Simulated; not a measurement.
TbAl2Si2:
```
CELL_PARAMETERS angstrom
      4.18446     0.00000     0.00000
     -2.09223     3.62385     0.00000
      0.00000     0.00000     6.63187
ATOMIC_POSITIONS crystal
  Tb 0.00000 0.00000 0.00000
  Al 0.33333 0.66667 0.64175
  Al 0.66667 0.33333 0.35825
  Si 0.33333 0.66667 0.26140
  Si 0.66667 0.33333 0.73860
```
Starting moments (μB, in the order of the atoms Tb Al Al Si Si): 6.0 0.0 0.0 0.0 0.0.

Relaxed with r²SCAN.

Problem. Which orbitals make up the states near the Fermi level at the r²SCAN level (PAW)?

Solution. Within 0.5 eV of the Fermi level: Tb 4f 65 %, Tb 5d 15 %, Al 3p 7 %, Si 3p 5 %. Projections are on Löwdin-orthogonalised atomic valence shells; empty p or d shells of many metals are not among them.

Problem. Tabulate the density of states.

Solution. States/eV per cell of 5 atoms, in 0.25 eV bins, energy from the Fermi level.

```csv
E (eV),total,Tb 4f,Si 3p,Tb 5d
-7.85,0.00,0.00,0.00,0.00
-7.60,0.00,0.00,0.00,0.00
-7.35,0.00,0.00,0.00,0.00
-7.10,0.00,0.00,0.00,0.00
-6.85,0.43,0.00,0.17,0.07
-6.60,1.97,0.03,0.83,0.22
-6.35,1.90,0.06,0.78,0.21
-6.10,1.73,0.31,0.60,0.18
-5.85,21.86,20.18,0.66,0.20
-5.60,4.46,2.88,0.64,0.20
-5.35,1.97,0.23,0.72,0.21
-5.10,1.78,0.10,0.71,0.20
-4.85,2.07,0.10,0.83,0.23
-4.60,4.94,3.42,0.64,0.15
-4.35,1.85,0.49,0.58,0.13
-4.10,1.65,0.05,0.72,0.14
-3.85,2.27,0.02,1.03,0.23
-3.60,3.22,0.02,1.52,0.36
-3.35,3.51,0.02,1.69,0.46
-3.10,2.62,0.02,1.26,0.41
-2.85,3.00,0.02,1.54,0.52
-2.60,2.74,0.02,1.46,0.53
-2.35,2.84,0.03,1.54,0.62
-2.10,3.11,0.05,1.76,0.70
-1.85,2.77,0.07,1.65,0.60
-1.60,1.65,0.07,1.00,0.33
-1.35,0.93,0.08,0.53,0.18
-1.10,4.59,3.86,0.37,0.18
-0.85,0.78,0.09,0.23,0.23
-0.60,0.86,0.04,0.20,0.31
-0.35,0.97,0.06,0.17,0.39
-0.10,1.79,0.40,0.22,0.58
0.15,9.86,7.82,0.28,0.90
0.40,4.13,2.65,0.18,0.63
0.65,2.17,0.52,0.19,0.68
0.90,3.64,0.99,0.38,0.99
1.15,7.57,5.34,0.28,0.80
1.40,6.29,3.63,0.37,0.88
1.65,4.31,1.04,0.46,1.07
1.90,3.96,0.43,0.45,1.17
2.15,3.70,0.23,0.46,1.13
2.40,3.94,0.13,0.48,1.31
2.65,3.73,0.08,0.48,1.18
2.90,3.41,0.06,0.46,1.08
3.15,3.66,0.04,0.49,1.24
3.40,3.93,0.03,0.56,1.47
3.65,3.55,0.02,0.54,1.30
3.90,3.63,0.02,0.60,1.14
4.15,3.48,0.01,0.55,1.19
4.40,3.83,0.01,0.59,1.42
4.65,2.62,0.01,0.44,0.66
```

Space group P-3m1. The workflow started from an entry of the Crystallography Open Database (COD). Whether it is the stable phase at ambient conditions was not checked. Symmetry was held in the r²SCAN relaxation; its stability against distortions is not shown here. The final state is ferromagnetic, the only order run, not a proven ground state. The cell computed holds one magnetic atom, so no antiferromagnetic order was within reach. Caveat: open 4f shells can settle in a state that is not the lowest. Other orbital occupations within this spin state were not tried. No Hubbard U is applied. Scalar-relativistic: spin–orbit coupling is off unless named, which matters more the heavier the elements.

Potentials: the later of the program's two PAW sets.
